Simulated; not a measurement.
A distorted cell of NaCl (NiAs type):

```
CELL_PARAMETERS angstrom
      3.88269     0.00000     0.00000
     -1.94135     3.36251     0.00000
      0.00000     0.00000     7.03209
ATOMIC_POSITIONS crystal
  Na 0.66667 0.33333 0.25000
  Na 0.33333 0.66667 0.75000
  Cl 0.00000 0.00000 0.00000
  Cl 0.00000 0.00000 0.50000
```

The numbers are results of PBEsol (plane waves to 420 eV, PAW, scalar-relativistic), not measurements. k mesh 8×8×4 (Γ-centred), Fermi-Dirac smearing 0.05 eV. E stands for the smeared free energy. Compression counts positive. NaCl was relaxed with its symmetry unable to fall. The relaxation of NaCl began in P-62m and ended in this group. This structure of NaCl comes from the Materials Project and wasn't matched to a measured cell, so whether it has been observed is unchecked; the measured ambient cells at hand have space group No. 225.

What is the stress tensor (GPa)?


```
  -0.43     0.00     0.00
   0.00    -0.43     0.00
   0.00     0.00    -0.58
```
The pressure, a third of the trace, is -0.48 GPa.

It is the relaxed cell scaled evenly to V/V₀ = 1.020, atoms relaxed where free. What is its energy relative to the relaxed cell?

0.7 meV/atom.

(Under strain, the slope of the energy per volume gives the stress and its curvature an elastic modulus.)
